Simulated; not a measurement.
## Settings compared: LiCrGaS$_{4}$

Launch command:

```bash
dft run input.yaml --threads 1 --pin off --max-ram 2560MiB --backend cpu --events-out ev --progress --plain --runs-dir out
```

The input file (plane waves):

```yaml
crystal:
  lattice:
    - [0.0, 5.69610935, 0.0]
    - [5.69610935, 0.0, 0.0]
    - [2.84805518, 2.84805518, -4.42446145]
  atoms:
    - { symbol: Ga, position: [0.75, 0.25, 0.5] }
    - { symbol: Li, position: [0.5, 0.5, 0.0] }
    - { symbol: S, position: [0.412, 0.9223, 0.7304] }
    - { symbol: S, position: [0.0777, 0.1424, 0.2696] }
    - { symbol: S, position: [0.8576, 0.3473, 0.7304] }
    - { symbol: S, position: [0.6527, 0.588, 0.2696] }
    - { symbol: Cr, position: [0.0, 0.0, 0.0], spin: 2.3 }
kpoints:
  mp_grid: { grid: [4, 4, 4], shift: [0, 0, 0] }
magnetization:
  spin_polarized: true
scf:
  occupations: { method: fermi_dirac }
hamiltonian:
  pseudopotentials: { kind: paw }
  xc: r2scan
basis:
  ecutwfc: 500
output:
  forces: true
  stress: true
  eigenvalues: true
  write_density: true
  write_potential: true
  elf: true
  volumetric_format: npy
```

Origin of the cell: a known structure type with other elements, at an estimated volume, so it need not be a known compound.

The smearing width isn't typed, so it takes its default of 0.1 eV.

Output of this run (shortened):

```
Warning: crystal.lattice misses the space group found at crystal.symmetry.tolerance 1.0e-5 in a digit that the deck types, which is why this is a warning: making the lattice exact moves one o […]
Pseudopotentials: kind: paw
Pseudopotential: Ga, paw, valence charge 13, recommended cutoff 500 eV (meta_gga), Ga.paw
Pseudopotential: Li, paw, valence charge 3, recommended cutoff 500 eV (meta_gga), Li.paw
Pseudopotential: S, paw, valence charge 6, recommended cutoff 500 eV (meta_gga), S.paw
Pseudopotential: Cr, paw, valence charge 14, recommended cutoff 500 eV (meta_gga), Cr.paw
Functional definition: r2SCAN
  exchange = r2scan_x(k0 = k0, k1 = k1, a1 = a1)
  correlation = r2scan_c
Crystal: 7 atoms, lattice volume = 143.555 Å³
Basis set: ecut = 500 eV, 3665 PW (Γ), exchange–correlation on 180×180×180 points (64 copies of the dense FFT grid, shifted against one another)
[… 17 lines left out …]
Initial density: superposition of atomic densities (chi_scale 0.1, normalization cell, long waves kept (reshape's long-wave potential 0.01 eV rms))
Starting moments: Σ|m| = 2.3 μB on 1 of 7 sites
Functional: x = r2scan, c = r2scan; τ floored in thin density (d = 2e-4 eV/Å³)
SCF iter   1: F=—  HF=-11004.321798 eV  Δρ=2.47e-2  dr2=1.79e0  dr2_τ=3.53e-2  dr2_m=2.71e-1  M=2.000 μB ∫|m|=2.755 μB  defer=20
SCF iter   2: F=—  HF=-11004.676434 eV  Δρ=1.56e-2  dr2=1.15e0  dr2_τ=4.74e-3  dr2_m=9.12e-3  M=2.000 μB ∫|m|=2.841 μB  defer=28  κ⁻¹=1.0e0(r=1)
SCF iter   3: F=—  HF=-11004.771492 eV  Δρ=8.18e-3  dr2=3.41e-1  dr2_τ=2.12e-3  dr2_m=3.27e-3  M=2.000 μB ∫|m|=2.921 μB  defer=28  κ⁻¹=2.1e-1(r=2)
SCF iter   4: F=—  HF=-11004.844267 eV  Δρ=2.45e-3  dr2=3.47e-2  dr2_τ=2.66e-4  dr2_m=9.27e-4  M=2.000 μB ∫|m|=3.033 μB  defer=28  κ⁻¹=2.0e-2(r=3)
SCF iter   5: F=—  HF=-11004.787694 eV  Δρ=2.42e-3  dr2=2.56e-2  dr2_τ=1.33e-4  dr2_m=1.18e-3  M=2.000 μB ∫|m|=3.150 μB  defer=27
[… 8 lines left out …]
SCF iter  14: F=—  HF=-11004.857245 eV  Δρ=6.52e-6  dr2=1.14e-7  dr2_τ=3.44e-9  dr2_m=1.23e-8  M=2.000 μB ∫|m|=3.287 μB  defer=28  κ⁻¹=7.1e-6(r=8)
SCF iter  15: F=—  HF=-11004.857245 eV  Δρ=3.67e-6  dr2=4.43e-8  dr2_τ=1.11e-9  dr2_m=1.62e-9  M=2.000 μB ∫|m|=3.287 μB  defer=28  κ⁻¹=4.7e-6(r=8)
SCF iter  16: F=—  HF=-11004.857245 eV  Δρ=4.00e-6  dr2=2.39e-8  dr2_τ=6.61e-10  dr2_m=8.47e-9  M=2.000 μB ∫|m|=3.287 μB  defer=28  κ⁻¹=6.5e-6(r=8)
SCF iter  17: F=—  HF=-11004.857245 eV  Δρ=2.43e-6  dr2=1.07e-8  dr2_τ=1.39e-10  dr2_m=2.29e-9  M=2.000 μB ∫|m|=3.288 μB  defer=28  κ⁻¹=3.0e-6(r=8)
SCF iter  18: F=-11004.857245 eV  HF=-11004.857245 eV  Δρ=1.97e-6  dr2=5.04e-9  dr2_τ=1.14e-10  dr2_m=2.20e-9  M=2.000 μB ∫|m|=3.288 μB
SCF 1 converged in 18 iterations: F = -11004.857245 eV  dr2 = 5.04e-9
this state was not tested for a lower state beside it, because the mixer in use, unlike msr1, does not test its closes by its own steps (another_mixer; see scf.mixing.algorithm and scf.lower_state_search)
SCF converged after 18 iterations
Magnetization: 2.0001 μB (28.0001 up, 25.9999 down)
Absolute magnetization: 3.2858 μB (∫|ρ↑−ρ↓|, with the PAW one-centre terms)
Spin contamination: 0.2911 ħ² per cell (⟨S²⟩ above its minimum at these occupations)
Per-site moments (μB) at R_I (Å): [(0.005171, 0.836764), (-0.003091, 0.986150), (-0.089753, 0.836764), (-0.089753, 0.836764), (-0.089753, 0.836764), (-0.089753, 0.836764), (2.315831, 0.956884)]
Free energy (F): -11004.857245 eV
Harris-Foulkes:  -11004.857245 eV  (|F-HF|=7.04e-9)
Internal energy: -11004.832622 eV  (E = F + TS)
E sigma→0 (E₀):  -11004.844933 eV
Entropy (-TS):   -0.024623 eV (-3.518 meV/atom)
Fermi energy:    4.791734 eV
--- Per-component energies (eV) ---
  E_band       = -579.592555
  E_kinetic    = 913.899130
  E_local      = -5715.987263  (includes V_loc(G=0)·N_el)
  E_nonlocal   = 589.973790
  E_hartree    = 2480.051830
  E_xc         = -580.022697
  E_vxc        = -656.210366  (∫ρ·V_xc dr)
  E_paw        = -5666.301066  (= ΣΔE_a)
  E_vpaw       = -706.270553  (= ΣTr[D̂ρ^β])
  E_aug_tail   = 0.000083  (compensation charges beyond the density's cutoff)
  E_vtau       = 34.902162  (kinetic-family band-sum trace: ∫τ·v_τ [+ j·A + Jᵃ·Aᵃ] dr)
  E_ewald      = -3025.081964
  E_core_change = -1.364464  (= ΣΔE_core)
[… 6 lines left out …]
  atom   3  S     -1.949514    -3.844492    -2.873124
  atom   4  S     -3.844493     1.949514     2.873124
  atom   5  S      1.949514     3.844493    -2.873124
  atom   6  S      3.844492    -1.949514     2.873124
  atom   7  Cr     0.000000     0.000000    -0.000000
  max |Σ_I F_I| component: 4.82e-16 eV/Å
--- Stress (GPa, compression-positive) ---
       11.991888      -0.000028       0.000000
        0.000028      11.991888       0.000000
        0.000000       0.000000       9.554042
  P = ⅓ Tr σ = 11.1793 GPa (111.793 kbar)
```

The same input was run again with these changes:

1. `hamiltonian.pseudopotentials` { kind: paw } → { kind: paw, source: jth }; `basis.ecutwfc` 500 → "18.4 Ry"; `scf.mixing.algorithm` default → msr1; `scf.mixing.beta` default → 0.9; `scf.mixing.ndim` default → 4
2. `basis.ecutwfc` 500 → "51.4 Ry"
3. `scf.eigensolver.kind` default → davidson; `basis.precision` default → f64
4. `scf.convergence.dr2_threshold` default → 1.0e-20; `scf.max_iter` default → 60

```
 run        end  SCF iterations  P (GPa)  max force component (eV/Å)  moment (μB)  ΔE(σ→0) (meV/atom)
base  converged              18    11.18                       3.844         2.00                   0
   1  converged              13    11.73                       3.736         2.00                   –
   2  converged              18    11.18                       3.844         2.00               -1.09
   3  converged              19    11.18                       3.844         2.00                0.00
   4  converged              38    11.18                       3.844         2.00                0.00
```

Energies are compared only where functional, datasets, charge and starting cell are the same.

Not properties of the system: run 1 (too coarse or loose: `basis.ecutwfc` = "18.4 Ry").

Caveats of the base run: one start, so the magnetic state may not be the lowest; the k mesh is coarse if the cell is a metal.

Run 1: the cutoff lies below the datasets' advice.

The base run ran for 28 s of wall time on 1 CPU thread(s) of a shared host, from the program's own first density.
